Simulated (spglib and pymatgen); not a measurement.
TaP structure problem

Space group I4₁md (No. 109); a = 3.3250 Å, b = 3.3250 Å, c = 11.4014 Å, α = 90.00°, β = 90.00°, γ = 90.00°

```csv
atom,site,symmetry,x,y,z
Ta,4a,2mm.,0.0000,0.0000,0.4996
P,4a,2mm.,0.0000,0.0000,0.9164
```

Question: List the spots of the zero-order Laue zone for the beam along [210].

Answer: one of each Friedel pair, out to 0.91 1/Å (kinematic intensities, thin crystal, no double diffraction; above 0.5 % of the strongest):

```csv
hkl,g (1/Å),d (Å),I (%)
004,0.351,2.850,100
1 -2 1,0.678,1.474,12
1 -2 -1,0.678,1.474,12
008,0.702,1.425,32
1 -2 3,0.722,1.385,22
1 -2 -3,0.722,1.385,22
1 -2 5,0.803,1.246,26
1 -2 -5,0.803,1.246,26
1 -2 7,0.911,1.098,19
1 -2 -7,0.911,1.098,19
```

Structure: Materials Project mp-1067587, relaxed with DFT. Analysis: spglib and pymatgen, 0.01 Å.
